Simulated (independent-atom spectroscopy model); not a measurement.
Simulated: angle-resolved photoelectron peak ratio of a uniform film on a substrate, with effective attenuation lengths from TPP-2M inelastic mean free paths (nominal band gaps) corrected for elastic scattering by the single-scattering albedo, Dirac-Hartree-Slater cross sections, magic-angle geometry in the dipole approximation. Angles are from the surface normal. Film MgF₂ (3.04 g/cm³) on SrTiO₃ (5.12 g/cm³), photon energy 1486.7 eV, peaks Mg 1s (film) and O 1s (substrate).

Attenuation lengths: 0.681 nm for the film peak in the film, 2.49 nm for the substrate peak in the film and 1.58 nm in the substrate.

Q: The model is R = R∞·[1 − exp(−d/(L_f cos θ))]/exp(−d/(L_s cos θ)), with L_f and L_s the lengths of the film and substrate peaks in the film, and R∞ = 0.9861 the ratio of the two bulk signals. How thick is the film?

```
emission angle (°)  film/substrate ratio
                 0                  4.17
                10                  4.26
                20                  4.58
                30                  5.23
                40                  6.51
                45                  7.62
                50                  9.36
                55                  12.3
```

A: d = 3.6 nm. At normal emission 1 − exp(−d/L_f) = 0.995 and exp(−d/L_s) = 0.235, which gives R ≈ 4.17.
